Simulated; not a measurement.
SiO$_{2}$ in space group P4_32_12 (No. 96; Pearson symbol tP36), DFT-PBEsol with PAW potentials. The conduction-band minimum lies at Γ, with 1 equivalent valley. Second derivatives d²E/dk² of the lowest band at one valley (eV·Å²), along Cartesian directions:

```json
[
 {"direction": "[100]", "d²E/dk²": "14.30"},
 {"direction": "[010]", "d²E/dk²": "14.30"},
 {"direction": "[001]", "d²E/dk²": "14.04"},
 {"direction": "[110]", "d²E/dk²": "14.31"},
 {"direction": "[101]", "d²E/dk²": "14.17"},
 {"direction": "[011]", "d²E/dk²": "14.17"}
]
```

Question: Find the principal effective masses, the density-of-states mass and the conductivity mass.

Answer: Off-diagonal terms follow from H_xy = H[110] − (H_xx + H_yy)/2, and m*/mₑ = 7.620 eV·Å² over each eigenvalue: 0.53, 0.53, 0.54. One valley's DOS mass (m₁m₂m₃)^(1/3) = 0.54, conductivity mass 3/(Σ 1/mᵢ) = 0.54 mₑ.

Question: What effective density of states Nc follows at 300 K for parabolic valleys?

Answer: Nc = 2.509e19 × 1 × (0.54)^(3/2) ≈ 1.0e19 cm⁻³.

The first step of the workflow began from a Materials Project structure, measured or hypothetical; the Crystallography Open Database files this formula in space group No. 96, but the cells were not matched. It is not the phase usual at ambient conditions (space group No. 92, 152, 154). The cell was relaxed with PBEsol under the symmetry of its start; whether a distortion lowers the energy is not shown.

Potentials: the earlier of the program's two PAW sets. The files were generated under PBE; for other functionals the program regenerates the frozen cores, and for LDA and PBEsol the local potential too.

Edges and masses are those of Kohn–Sham bands, whose gap is no quasiparticle gap.
